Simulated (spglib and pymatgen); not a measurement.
Space group P6₃/mmc (No. 194); a = 3.339 Å, b = 3.339 Å, c = 17.585 Å, α = 90.00°, β = 90.00°, γ = 120.00°

| atom | site | symmetry | x | y | z |
|---|---|---|---|---|---|
| Ta | 2d | -6m2 | 0.6667 | 0.3333 | 0.2500 |
| S | 4e | 3m. | 0.0000 | 0.0000 | 0.1619 |

**Question.** What layers does a cut along (101) meet, and what is the surface unit cell?

**Answer.** Surface mesh 3.339 Å × 17.900 Å, angle 95.4°, area 59.51 Å². The stacking repeats (up to a lateral shift) every 2.853 Å. Layers (atoms within 0.1 Å grouped), per mesh:

```tsv
layer	height (Å)	atoms	gap to next (Å)
1	0.00	S	0.50
2	0.50	S	0.22
3	0.73	Ta	0.48
4	1.20	Ta	0.22
5	1.43	S	0.50
6	1.93	S	0.92
```

The structure is the DFT-relaxed one (GGA, GGA+U or r2SCAN) of Materials Project entry mp-1072086. (spglib and pymatgen; tolerance 0.01 Å.)
